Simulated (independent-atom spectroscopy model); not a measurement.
Calculated for a thin film: kinematic factor at the mean atomic weight, Rutherford cross section in the laboratory frame with L'Ecuyer screening, area = atoms × cross section. Energy loss, isotope splitting and nuclear resonances are left out, resolution is ideal, and atoms about as light as the ion give no peak. Conditions: 3 MeV ⁷Li ions, scattering angle 170°.

Q: Which composition gives this spectrum?

```
energy (keV)  relative intensity
         463                 5.4
        1817                21.1
        2449               100.0
```

In this model the signal per atom, relative to the largest, is 0.0136 for the peak at 463, 0.211 for the peak at 1817, 1.00 for the peak at 2449.

A. BaFeO₃
B. Ba₃Fe₃O₈
C. BaFe₂O₄
D. BaFeO₄

A: D. Assignments: 463 O, 1817 Fe, 2449 Ba. Intensity over signal per atom gives O 5.4/0.0136 ≈ 400, Fe 21.1/0.211 ≈ 100, Ba 100.0/1.00 ≈ 100, in the ratio 4 : 1 : 1.
